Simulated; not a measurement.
ReC:
```xyz
2
Lattice="2.8556 0.0000 0.0000 -1.4278 2.4731 0.0000 0.0000 0.0000 2.7947" Properties=species:S:1:pos:R:3 pbc="T T T"
Re     0.0000     0.0000     0.0000
C      1.4278     0.8244     1.3974
```

Relaxed with PBEsol. Special points in fractions of this cell's reciprocal vectors: Γ (0.000, 0.000, 0.000); M (0.500, 0.000, 0.000); K (0.333, 0.333, 0.000); A (0.000, 0.000, 0.500); L (0.500, 0.000, 0.500); H (0.333, 0.333, 0.500).

Task: List the band energies nearest the Fermi level at these points for PBEsol with spin–orbit coupling in a plane-wave PAW code.

Result: In eV from the Fermi level; about four levels below and three above (degenerate sets whole), none deeper than 8.9 eV; points with the same levels are listed once.

| k | below | above |
|---|---|---|
| Γ | -5.17 -5.17 -1.60 -1.60 | 0.48 0.48 0.93 0.93 |
| M | -2.19 -2.19 -0.14 -0.14 | 2.02 2.02 2.81 2.81 |
| K | -1.63 -1.29 -0.77 -0.06 | 0.02 0.81 1.47 |
| A | -3.10 -3.10 -2.48 -2.48 | 1.34 1.34 2.73 2.73 |
| L | -6.12 -6.12 -1.63 -1.63 | 1.93 1.93 2.64 2.64 |
| H | -3.75 -3.48 -2.87 -2.52 | 1.81 1.89 4.24 |

Space group P-6m2. The cell is a constructed one: a structure type filled with these elements; the Crystallography Open Database copy checked does not list it. Whether it is the stable phase at ambient conditions was not checked. The PBEsol relaxation kept the symmetry of its start; of distortions, only those at the zone centre were tested. No spin polarisation was allowed.

Potentials: the earlier of the program's two PAW sets. The files were generated under PBE; for other functionals the program regenerates the frozen cores, and for LDA and PBEsol the local potential too.
